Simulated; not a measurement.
PbAt2 (space group R-3m, from a cell of PbI2)

Method: PBEsol, scalar-relativistic; no spin polarisation; PAW, 600 eV, 6×6×6 k-mesh, Gaussian smearing of 0.05 eV; PAW files: the program's generated set soft_2.

```xyz
3
Lattice="2.2897 1.3219 7.2581 -2.2897 1.3219 7.2581 0.0000 -2.6439 7.2581" Properties=species:S:1:pos:R:3 pbc="T T T"
Pb    0.0000    0.0000    0.0000
At    0.0000    0.0000    5.2959
At    0.0000    0.0000   16.4783
```

The cell came from substitution into a structure type; no database entry of this phase was matched, which doesn't show that none exists.

The cell above was scaled in volume, and shape and atoms were relaxed at each volume within its symmetry. Energies are counted from the cell above.

```csv
V (Å³/atom),ΔE (meV/atom),P (GPa),gap on the mesh (eV)
42.18,3.1,0.60,1.27
43.06,0.8,0.28,1.34
43.94,0.0,0.01,1.40
44.82,?,?,?
45.70,2.0,-0.35,1.53
```

**Question.** Fill in the withheld row.

**Answer.** ΔE (meV/atom): 0.5, P (GPa): -0.16, gap on the mesh (eV): 1.47.

**Question.** Can a bulk modulus be trusted from these points?

**Answer.** No. The energies are smooth (scatter 0.00 meV/atom), but the fit's B0′ of 12.0 is out of the usual range: the curve is too flat or too lopsided over this range, as for soft or weakly bound crystals, and a third-order form can't fix it.

Kohn–Sham gaps of semilocal functionals lie under measured ones, often by a third or more. For elements this heavy, spin–orbit coupling would shift levels and gaps; it isn't included here. The cutoff lies a little under the one recommended for one of the datasets.

Wall-clock times with 3 atoms in the input, where recorded: PBEsol fixed-volume relaxation (4 runs), 25 to 41 s each; PBEsol single point, 33 s. They ran on 4 threads (processor not recorded). Launch command of the longest: `dft run input.yaml --threads 4 --pin off --max-ram 4096MiB --backend cpu --events-out ev --progress --plain --runs-dir out`. The times give a sense of scale, and aren't a controlled comparison. The program was a development build.
